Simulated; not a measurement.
A relaxation computed with an electronic-structure code, from input to last step.

```yaml
crystal:
  lattice:
    - [10.36411567, 0.0, 0.0]
    - [0.0, 10.36411567, 0.0]
    - [0.0, 0.0, 3.86897692]
  atoms:
    - { symbol: Sc, position: [0.1350342, 0.80693357, 0.5] }
    - { symbol: Sc, position: [0.8649658, 0.19306643, 0.5] }
    - { symbol: Sc, position: [0.19306643, 0.1350342, 0.5] }
    - { symbol: Sc, position: [0.80693357, 0.8649658, 0.5] }
    - { symbol: Sc, position: [0.39527982, 0.71733792, 0.0] }
    - { symbol: Sc, position: [0.60472018, 0.28266208, 0.0] }
    - { symbol: Sc, position: [0.28266208, 0.39527982, 0.0] }
    - { symbol: Sc, position: [0.71733792, 0.60472018, 0.0] }
    - { symbol: Sc, position: [0.0, 0.5, 0.5] }
    - { symbol: Sc, position: [0.5, 0.0, 0.5] }
    - { symbol: Sc, position: [0.5, 0.5, 0.5] }
    - { symbol: Sc, position: [0.0, 0.0, 0.0] }
    - { symbol: As, position: [0.25374174, 0.58078307, 0.5] }
    - { symbol: As, position: [0.74625826, 0.41921693, 0.5] }
    - { symbol: As, position: [0.41921693, 0.25374174, 0.5] }
    - { symbol: As, position: [0.58078307, 0.74625826, 0.5] }
    - { symbol: As, position: [0.27638143, 0.95011574, 0.0] }
    - { symbol: As, position: [0.72361857, 0.04988426, 0.0] }
    - { symbol: As, position: [0.04988426, 0.27638143, 0.0] }
    - { symbol: As, position: [0.95011574, 0.72361857, 0.0] }
basis:
  ecutwfc: 420
kpoints:
  mp_grid: { grid: [4, 4, 10] }
hamiltonian:
  xc: pbe
scf:
  occupations: { method: gaussian, width: 0.1 }
output:
  forces: true
  stress: true
  eigenvalues: true
relax:
  adjacent_minimum: "off"
  f_tol: 0.005
  max_steps: 80
  cell: { stress_tol: 0.05 }
```

```bash
dft run input.yaml --threads 4 --pin off --max-ram 9216MiB --backend cpu --events-out ev --progress --plain --runs-dir out
```

Level of theory: DFT PBE, scalar-relativistic, plane waves, PAW.

Of 6 frames 5 are shown, positions in Å and forces in eV/Å; the SCF threshold varies from step to step. Steps run on the plane waves of an earlier cell, with a Pulay correction in the pressure. The basis is chosen afresh for the last frame, the zero of the energies, and at times for earlier ones too; energy and pressure step there, also at an unchanged geometry. The mark taken_back stands on steps that the optimiser undid.

```xyz
20
Lattice="10.3641 0.0000 0.0000 0.0000 10.3641 0.0000 0.0000 0.0000 3.8690" Properties=species:S:1:pos:R:3:forces:R:3 pbc="T T T" step=1 free_energy_over_end_meV_per_atom=0.60 pressure_GPa=0.18
Sc    1.3995    8.3632    1.9345    0.0271    0.0330    0.0000
Sc    8.9646    2.0010    1.9345   -0.0271   -0.0330    0.0000
Sc    2.0010    1.3995    1.9345   -0.0330    0.0271    0.0000
Sc    8.3632    8.9646    1.9345    0.0330   -0.0271    0.0000
Sc    4.0967    7.4346    0.0000   -0.0282    0.0188    0.0000
Sc    6.2674    2.9295    0.0000    0.0282   -0.0188    0.0000
Sc    2.9295    4.0967    0.0000   -0.0188   -0.0282    0.0000
Sc    7.4346    6.2674    0.0000    0.0188    0.0282    0.0000
Sc    0.0000    5.1821    1.9345    0.0000    0.0000    0.0000
Sc    5.1821    0.0000    1.9345    0.0000    0.0000    0.0000
Sc    5.1821    5.1821    1.9345    0.0000    0.0000    0.0000
Sc    0.0000    0.0000    0.0000    0.0000    0.0000    0.0000
As    2.6298    6.0193    1.9345   -0.0684    0.0361    0.0000
As    7.7343    4.3448    1.9345    0.0684   -0.0361    0.0000
As    4.3448    2.6298    1.9345   -0.0361   -0.0684    0.0000
As    6.0193    7.7343    1.9345    0.0361    0.0684    0.0000
As    2.8644    9.8471    0.0000   -0.0167    0.0934    0.0000
As    7.4997    0.5170    0.0000    0.0167   -0.0934    0.0000
As    0.5170    2.8644    0.0000   -0.0934   -0.0167    0.0000
As    9.8471    7.4997    0.0000    0.0934    0.0167    0.0000
20
Lattice="10.3882 0.0000 0.0000 0.0000 10.3882 0.0000 0.0000 0.0000 3.8483" Properties=species:S:1:pos:R:3:forces:R:3 pbc="T T T" step=2 free_energy_over_end_meV_per_atom=2.41 pressure_GPa=-0.23 taken_back
Sc    1.4580    8.4297    1.9241   -0.0120    0.0187    0.0000
Sc    8.9302    1.9585    1.9241    0.0120   -0.0187    0.0000
Sc    1.9585    1.4580    1.9241   -0.0187   -0.0120    0.0000
Sc    8.4297    8.9302    1.9241    0.0187    0.0120    0.0000
Sc    4.0867    7.5167    0.0000    0.1664   -0.2171    0.0000
Sc    6.3015    2.8715    0.0000   -0.1664    0.2171    0.0000
Sc    2.8715    4.0867    0.0000    0.2171    0.1664    0.0000
Sc    7.5167    6.3015    0.0000   -0.2171   -0.1664    0.0000
Sc    0.0000    5.1941    1.9241    0.0000    0.0000    0.0000
Sc    5.1941    0.0000    1.9241    0.0000    0.0000    0.0000
Sc    5.1941    5.1941    1.9241    0.0000    0.0000    0.0000
Sc    0.0000    0.0000    0.0000    0.0000    0.0000    0.0000
As    2.6250    6.0515    1.9241    0.1028   -0.0473    0.0000
As    7.7632    4.3367    1.9241   -0.1028    0.0473    0.0000
As    4.3367    2.6250    1.9241    0.0473    0.1028    0.0000
As    6.0515    7.7632    1.9241   -0.0473   -0.1028    0.0000
As    2.8728    9.9597    0.0000    0.0324   -0.1433    0.0000
As    7.5154    0.4285    0.0000   -0.0324    0.1433    0.0000
As    0.4285    2.8728    0.0000    0.1433    0.0324    0.0000
As    9.9597    7.5154    0.0000   -0.1433   -0.0324    0.0000
20
Lattice="10.3721 0.0000 0.0000 0.0000 10.3721 0.0000 0.0000 0.0000 3.8626" Properties=species:S:1:pos:R:3:forces:R:3 pbc="T T T" step=3 free_energy_over_end_meV_per_atom=0.02 pressure_GPa=0.01
Sc    1.4224    8.3914    1.9313    0.0205    0.0021    0.0000
Sc    8.9496    1.9807    1.9313   -0.0205   -0.0021    0.0000
Sc    1.9807    1.4224    1.9313   -0.0021    0.0205    0.0000
Sc    8.3914    8.9496    1.9313    0.0021   -0.0205    0.0000
Sc    4.0988    7.4585    0.0000    0.0080   -0.0187    0.0000
Sc    6.2733    2.9136    0.0000   -0.0080    0.0187    0.0000
Sc    2.9136    4.0988    0.0000    0.0187    0.0080    0.0000
Sc    7.4585    6.2733    0.0000   -0.0187   -0.0080    0.0000
Sc    0.0000    5.1860    1.9313    0.0000    0.0000    0.0000
Sc    5.1860    0.0000    1.9313    0.0000    0.0000    0.0000
Sc    5.1860    5.1860    1.9313    0.0000    0.0000    0.0000
Sc    0.0000    0.0000    0.0000    0.0000    0.0000    0.0000
As    2.6280    6.0338    1.9313   -0.0042    0.0040    0.0000
As    7.7440    4.3383    1.9313    0.0042   -0.0040    0.0000
As    4.3383    2.6280    1.9313   -0.0040   -0.0042    0.0000
As    6.0338    7.7440    1.9313    0.0040    0.0042    0.0000
As    2.8694    9.8877    0.0000    0.0042   -0.0032    0.0000
As    7.5026    0.4843    0.0000   -0.0042    0.0032    0.0000
As    0.4843    2.8694    0.0000    0.0032    0.0042    0.0000
As    9.8877    7.5026    0.0000   -0.0032   -0.0042    0.0000
20
Lattice="10.3699 0.0000 0.0000 0.0000 10.3699 0.0000 0.0000 0.0000 3.8636" Properties=species:S:1:pos:R:3:forces:R:3 pbc="T T T" step=4 free_energy_over_end_meV_per_atom=0.01 pressure_GPa=0.01
Sc    1.4331    8.3953    1.9318   -0.0188   -0.0027    0.0000
Sc    8.9368    1.9746    1.9318    0.0188    0.0027    0.0000
Sc    1.9746    1.4331    1.9318    0.0027   -0.0188    0.0000
Sc    8.3953    8.9368    1.9318   -0.0027    0.0188    0.0000
Sc    4.1015    7.4541    0.0000   -0.0072    0.0097    0.0000
Sc    6.2684    2.9158    0.0000    0.0072   -0.0097    0.0000
Sc    2.9158    4.1015    0.0000   -0.0097   -0.0072    0.0000
Sc    7.4541    6.2684    0.0000    0.0097    0.0072    0.0000
Sc    0.0000    5.1850    1.9318    0.0000    0.0000    0.0000
Sc    5.1850    0.0000    1.9318    0.0000    0.0000    0.0000
Sc    5.1850    5.1850    1.9318    0.0000    0.0000    0.0000
Sc    0.0000    0.0000    0.0000    0.0000    0.0000    0.0000
As    2.6276    6.0340    1.9318    0.0031    0.0004    0.0000
As    7.7423    4.3359    1.9318   -0.0031   -0.0004    0.0000
As    4.3359    2.6276    1.9318   -0.0004    0.0031    0.0000
As    6.0340    7.7423    1.9318    0.0004   -0.0031    0.0000
As    2.8728    9.8881    0.0000   -0.0006    0.0088    0.0000
As    7.4971    0.4818    0.0000    0.0006   -0.0088    0.0000
As    0.4818    2.8728    0.0000   -0.0088   -0.0006    0.0000
As    9.8881    7.4971    0.0000    0.0088    0.0006    0.0000
20
Lattice="10.3716 0.0000 0.0000 0.0000 10.3716 0.0000 0.0000 0.0000 3.8628" Properties=species:S:1:pos:R:3:forces:R:3 pbc="T T T" step=6 free_energy_over_end_meV_per_atom=0.00 pressure_GPa=0.00
Sc    1.4286    8.3943    1.9314   -0.0004   -0.0004    0.0000
Sc    8.9430    1.9773    1.9314    0.0004    0.0004    0.0000
Sc    1.9773    1.4286    1.9314    0.0004   -0.0004    0.0000
Sc    8.3943    8.9430    1.9314   -0.0004    0.0004    0.0000
Sc    4.1005    7.4563    0.0000    0.0001    0.0003    0.0000
Sc    6.2711    2.9153    0.0000   -0.0001   -0.0003    0.0000
Sc    2.9153    4.1005    0.0000   -0.0003    0.0001    0.0000
Sc    7.4563    6.2711    0.0000    0.0003   -0.0001    0.0000
Sc    0.0000    5.1858    1.9314    0.0000    0.0000    0.0000
Sc    5.1858    0.0000    1.9314    0.0000    0.0000    0.0000
Sc    5.1858    5.1858    1.9314    0.0000    0.0000    0.0000
Sc    0.0000    0.0000    0.0000    0.0000    0.0000    0.0000
As    2.6280    6.0346    1.9314   -0.0002    0.0000    0.0000
As    7.7436    4.3370    1.9314    0.0002    0.0000    0.0000
As    4.3370    2.6280    1.9314    0.0000   -0.0002    0.0000
As    6.0346    7.7436    1.9314    0.0000    0.0002    0.0000
As    2.8721    9.8893    0.0000   -0.0006   -0.0002    0.0000
As    7.4995    0.4824    0.0000    0.0006    0.0002    0.0000
As    0.4824    2.8721    0.0000    0.0002   -0.0006    0.0000
As    9.8893    7.4995    0.0000   -0.0002    0.0006    0.0000
```

Time: 8.2 min on 4 threads of Arm Neoverse V1, on a shared host, peak memory 2.7 GiB.